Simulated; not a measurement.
According to DFT-PBE with PAW potentials, CoPdO2 in the trigonal phase (R-3m; Co on 3b, Pd on 3a, O on 6c) relaxes to a = 2.862 Å, c = 17.839 Å. Co has 6 nearest neighbours from 1.91 Å (octahedral); Pd has 2 nearest neighbours from 2.01 Å (linear); O has 4 nearest neighbours from 1.91 Å (tetrahedral). Its formation energy from the elements is -80 kJ/mol of atoms, with no fitted shifts.

Electronic character: metallic (no gap). Gap from PBE with spin–orbit coupling: none (metallic). The magnetic state found is non-magnetic (starting moments vanished).

The bulk modulus is 196 GPa.

The cell was relaxed with PBE under the symmetry of its start. The workflow began spin-polarised and lost its moments. No Hubbard U is applied. The compound may be a true metal, but semilocal functionals without U, or a wrong spin order, can also close a gap. The references are the lowest solids computed at this level, not always the standard phases (solids in place of the gases). Spin–orbit coupling is left out wherever it is not named.

Potentials: the earlier of the program's two PAW sets.
